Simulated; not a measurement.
# Frozen-phonon scan for ZrN (rock salt)

ZrN (rock salt)

```
CELL_PARAMETERS angstrom
      0.00000     4.58618     4.58618
      2.29309     2.29309     4.58618
      2.29309     2.29309     0.00000
ATOMIC_POSITIONS crystal
  N  0.00000 0.00000 0.00000
  N  0.50000 0.00000 0.00000
  Zr 0.00000 0.50000 0.50000
  Zr 0.50000 0.50000 0.50000
```

The atoms are displaced by Q × the pattern below (from a DFPT mode at X = (0.5, 0.5, 0.0), largest move 1; Q in Å), at fixed cell. It is one choice among 2 degenerate patterns. (q is in reciprocal vectors of the primitive cell; the cell shown is doubled to hold the pattern.)

| atom | x | y | z |
|---|---|---|---|
| N1 | 0.000 | 0.494 | 0.000 |
| N2 | 0.000 | -0.494 | 0.000 |
| Zr3 | 0.000 | -1.000 | 0.000 |
| Zr4 | 0.000 | 1.000 | 0.000 |

Computed with r2SCAN (plane waves to 500 eV, PAW, scalar-relativistic). k mesh 17×17×17 (Γ-centred), Fermi-Dirac smearing 0.05 eV. Energies are smeared free energies. Compression counts positive. With partly filled bands, energies and forces of such displacements shift with the k mesh and the smearing. ZrN is run without spin polarisation. ZrN was relaxed with its symmetry unable to fall. ΔE is measured from the undisplaced structure.

```tsv
Q (Å)	ΔE (meV/cell)	P (GPa)	−dE/dQ from forces (eV/Å)
-0.180	451	2.3	4.987
-0.150	314	1.6	4.161
-0.120	201	1.0	3.339
-0.090	114	0.6	2.516
-0.060	51	0.2	1.684
-0.030	13	0.0	0.844
0.000	0	0.0	0.000
0.030	13	0.0	-0.844
0.060	51	0.2	-1.684
0.090	114	0.6	-2.516
0.120	201	1.0	-3.339
0.150	314	1.6	-4.161
0.180	451	2.3	-4.987
```

Key numbers:

```
Property                                                                                                              Value
-----------------------------------------------------------  --------------------------------------------------------------
Energy at Q = 0.180 Å                                                                                          451 meV/cell
Space group of the distorted cell                                                         Cmcm (No. 63), lowered from Fm-3m
Symmetry of the curve                                                                         even: the same for both signs
Shape of the curve                                           a single well with its minimum at or next to zero displacement
Harmonic wavenumber from the curvature (finite differences)                                                        201 cm⁻¹
```

(For displaced atoms, the force is minus the slope of the energy, and its curvature is a force constant, which sets phonon frequencies.)
